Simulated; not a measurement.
WO3 (space group P6/mmm)

```xyz
12
Lattice="7.3814 0.0000 0.0000 -3.6907 6.3925 0.0000 0.0000 0.0000 3.7969" Properties=species:S:1:pos:R:3 pbc="T T T"
W      1.8454     3.1963     0.0000
W     -1.8454     3.1963     0.0000
W      3.6907     0.0000     0.0000
O      0.0000     2.7388     0.0000
O      3.6907     3.6537     0.0000
O      5.0095     1.3694     0.0000
O     -1.3188     5.0231     0.0000
O      1.3188     5.0231     0.0000
O      2.3719     1.3694     0.0000
O     -1.8454     3.1963     1.8984
O      3.6907     0.0000     1.8984
O      1.8454     3.1963     1.8984
```

This relaxed cell (volume V₀) is scaled evenly in all directions, its shape held. The atoms relax within the cell's symmetry.

The numbers are results of r2SCAN (plane waves to 500 eV, PAW, scalar-relativistic), not measurements. k mesh 4×4×7 (Γ-centred), Fermi-Dirac smearing 0.05 eV. Energies are smeared free energies. Spin-orbit coupling is left out, though W is heavy. This is one of several known forms of WO3; the measured ambient cells at hand have space group No. 2 or 14 or 129. WO3 is run without spin polarisation. WO3 was relaxed with its symmetry unable to fall. ΔE is measured from the relaxed starting cell.

**Question.** Give the computed ΔE (eV/atom) at V/V₀ = 0.900, 0.920, 0.940, 0.960, 1.020, 1.060, 1.080, 1.100.

**Answer.** 
```json
[
 {"V/V₀": "0.900", "ΔE (eV/atom)": "0.1063"},
 {"V/V₀": "0.920", "ΔE (eV/atom)": "0.0659"},
 {"V/V₀": "0.940", "ΔE (eV/atom)": "0.0359"},
 {"V/V₀": "0.960", "ΔE (eV/atom)": "0.0155"},
 {"V/V₀": "1.020", "ΔE (eV/atom)": "0.0035"},
 {"V/V₀": "1.060", "ΔE (eV/atom)": "0.0300"},
 {"V/V₀": "1.080", "ΔE (eV/atom)": "0.0518"},
 {"V/V₀": "1.100", "ΔE (eV/atom)": "0.0787"}
]
```

(A scan under strain: stresses follow from slopes of the energy per volume, elastic moduli from its curvatures.)
